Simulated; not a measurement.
Data:

AlPd:
```cif
data_AlPd
_chemical_formula_sum 'Pd1 Al1'
_space_group_name_H-M_alt 'P 1'
_space_group_IT_number 1
_cell_length_a 3.05103
_cell_length_b 3.05103
_cell_length_c 3.05103
_cell_angle_alpha 90.000
_cell_angle_beta 90.000
_cell_angle_gamma 90.000
loop_
_space_group_symop_operation_xyz
  'x, y, z'
loop_
_atom_site_label
_atom_site_type_symbol
_atom_site_fract_x
_atom_site_fract_y
_atom_site_fract_z
_atom_site_occupancy
Pd1 Pd 0.00000 0.00000 0.00000 1
Al1 Al 0.50000 0.50000 0.50000 1
```

This is the r²SCAN-relaxed structure.

**Question.** All from DFT-r²SCAN with PAW potentials, unless another level is named. Predict the formation energy from the elements (no fitted shifts).

**Answer.** -0.90 eV/atom.

**Question.** Predict the density of states at the Fermi level.

**Answer.** 0.30 states/eV per atom (mean over ±0.08 eV).

Space group Pm-3m (CsCl type). The start of the workflow was typed in or built on a structure type; the Crystallography Open Database copy checked does not list it. Whether it is the stable phase at ambient conditions was not checked. The cell was relaxed with r²SCAN under the symmetry of its start; its stability against distortions is not shown here. The run is not spin-polarised. The references are the lowest solids computed at this level, not always the standard phases. Scalar-relativistic: spin–orbit coupling is off unless named, which matters more the heavier the elements.

Potentials: the later of the program's two PAW sets.
